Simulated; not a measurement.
Computed properties of ScGeO

ScGeO:
```yaml
crystal:
  lattice:
    - [3.34917, 0.00000, 0.00000]
    - [0.00000, 3.34917, 0.00000]
    - [0.00000, 0.00000, 7.52380]
  atoms:
    - { symbol: Sc, position: [0.00000, 0.50000, 0.66242] }
    - { symbol: Sc, position: [0.50000, 0.00000, 0.33758] }
    - { symbol: Ge, position: [0.00000, 0.00000, 0.00000] }
    - { symbol: Ge, position: [0.50000, 0.50000, 0.00000] }
    - { symbol: O, position: [0.50000, 0.00000, 0.60807] }
    - { symbol: O, position: [0.00000, 0.50000, 0.39193] }
```

Space group P4/nmm (No. 129); conventional cell a = b = 3.349 Å, c = 7.524 Å, α = β = γ = 90.00°.

Method: the unnamed program at the r²SCAN level (PAW). Structure relaxed to zero pressure with the same functional. Other levels are named where they apply.

### Cell and energy

- Volume per atom = 14.07 Å³
- Density = 5.26 g/cm³
- Formation energy from the elements (no fitted shifts) = -1.92 eV/atom

### Electronic structure

* **Electronic character**: metallic (no gap)
* **Density of states at the Fermi level**: 0.35 states/eV per atom (mean over ±0.08 eV)
* **Gap with spin–orbit coupling**: none (metallic)

### Mechanics

Bulk modulus (Birch–Murnaghan fit): 117 GPa
Pressure derivative B′: 5.0

### Charges

- Bader charges = Sc +1.88, Ge -0.45, O -1.43 e

The start of the workflow was typed in or built on a structure type; neither database checked (COD, Materials Project) lists it. Its standing as an ambient phase is unchecked. The r²SCAN relaxation kept the symmetry of its start; its stability against distortions is not shown here. The run is not spin-polarised. The references are the lowest solids computed at this level, not always the standard phases (solids in place of the gases). Scalar-relativistic: spin–orbit coupling is off unless named, which matters more the heavier the elements.

Potentials: the earlier of the program's two PAW sets. The files were generated under PBE; for other functionals the program regenerates the frozen cores, and for LDA and PBEsol the local potential too.
